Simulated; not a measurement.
A distorted cell of YN (rock salt):

```xyz
2
Lattice="0.0000 2.4118 2.4118 2.4118 0.0000 2.4118 2.4118 2.4118 0.0000" Properties=species:S:1:pos:R:3 pbc="T T T"
Y      0.0000     0.0000     0.0000
N      2.4118     2.4118     2.4118
```

The numbers are results of PBEsol (plane waves to 420 eV, PAW, scalar-relativistic), not measurements. k mesh 12×12×12 (Γ-centred), Fermi-Dirac smearing 0.05 eV. E stands for the smeared free energy. Compression counts positive. The relaxation of YN began in P3_121 and ended in rock salt (Fm-3m). YN is run without spin polarisation. YN was relaxed with its symmetry unable to fall.

Problem. Give the stress tensor in GPa and the pressure.

Solution. 
```
    3.6      0.0      0.0
    0.0      3.6      0.0
    0.0      0.0      3.6
```
The pressure, a third of the trace, is 3.6 GPa.

Problem. It is the relaxed cell scaled evenly to V/V₀ = 0.980, atoms relaxed where free. What is its energy relative to the relaxed cell?

Solution. 3.2 meV/atom.

(Under strain, the slope of the energy per volume gives the stress and its curvature an elastic modulus.)
